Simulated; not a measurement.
Q: SnPd$_{3}$ (Cu3Au type, space group No. 221) is relaxed with PBE in a plane-wave PAW code. What lattice parameters of the conventional cell result?

A: a = 4.039 Å.

Space group Pm-3m (Cu3Au type). The workflow started from an entry of the Crystallography Open Database (COD), which files this formula under 2 space groups. Its standing as an ambient phase is unchecked. Symmetry was held in the PBE relaxation; its stability against distortions is not shown here. No spin polarisation was allowed. Spin–orbit coupling is left out wherever it is not named.

Potentials: the later of the program's two PAW sets.
